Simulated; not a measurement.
# PaGe (CsCl-type structure): a workflow

Computed with an electronic-structure code (plane waves, PAW, 500 eV cutoff): r²SCAN, scalar-relativistic, collinear spin, Γ-centred 10×10×10 mesh, 0.05 eV Gaussian smearing; PAW files: the program's generated set soft_2.

The structure was built from a prototype; whether the compound forms in it isn't claimed.

Starting cell:

```
CELL_PARAMETERS angstrom
3.61735 0.00000 0.00000
0.00000 3.61735 0.00000
0.00000 0.00000 3.61735
ATOMIC_POSITIONS crystal
Pa 0.00000 0.00000 0.00000
Ge 0.50000 0.50000 0.50000
```

Starting moments (μB, in the order of the atoms): 2.0, 0.0.

The first steps of the search for zero pressure:

| run | level | k-mesh | kind | V (Å³/atom) | P (GPa) | gap on the mesh (eV) | largest moment (μB) |
| --- | --- | --- | --- | --- | --- | --- | --- |
| 1 | PBE, 420 eV | 6×6×6 | fixed cell | 23.67 | -6.5 | metal | 0.53 |
| 2 | PBE, 420 eV | 6×6×6 | fixed cell | 22.65 | -2.9 | metal | 0.48 |

(1) At which volume does r²SCAN reach zero pressure?

Answer:

(1) About 22.0 Å³/atom, about 7 % under the start.

The steps that followed:

| run | level | k-mesh | kind | V (Å³/atom) | P (GPa) | E − E(final) (meV/atom) | gap on the mesh (eV) | largest moment (μB) |
| --- | --- | --- | --- | --- | --- | --- | --- | --- |
| 3 | PBE, 420 eV | 6×6×6 | fixed cell | 21.97 | 0.0 | – | metal | 0.45 |
| 4 | r²SCAN | 10×10×10 | fixed cell | 21.97 | 0.5 | 0.1 | metal | 0.65 |
| 5 | r²SCAN | 10×10×10 | fixed cell | 22.04 | 0.1 | 0.0 | metal | 0.65 |

The cell is relaxed to zero pressure at this level.

The final structure (symmetry read at 0.01 Å). The structure is cubic, space group Pm-3m (No. 221). Conventional cell: a = 3.533 Å, b = 3.533 Å, c = 3.533 Å, α = 90.00°, β = 90.00°, γ = 90.00°. Pa (site symmetry m-3m) has 8 Ge at 3.06 Å as nearest neighbours. Around Ge (site symmetry m-3m) lie 8 Pa at 3.06 Å. (Shells end 15 % past the nearest neighbour.)

```csv
atom,site,symmetry,x,y,z
Pa,1a,m-3m,0.0000,0.0000,0.0000
Ge,1b,m-3m,0.5000,0.5000,0.5000
```

Among 6 magnetic starts the lowest energy, to 0.5 meV/atom, came from: ferromagnetic; small parallel starting moments. The next state (antiferromagnetic, doubled cell, propagation vector (0, 0, 1/2)) lies 9.5 meV/atom higher. At the final geometry the gap, band path included, is zero (metallic) and the site spin moments are Pa 0.65 μB. Against the elements' standard states, run alike and uncorrected, the formation energy is -0.33 eV/atom. The runs in the table took roughly 3 core-minutes.

These numbers lack spin–orbit coupling. The run wasn't fully tested for a lower electronic state. Site moments are of spin, integrated over atomic spheres.
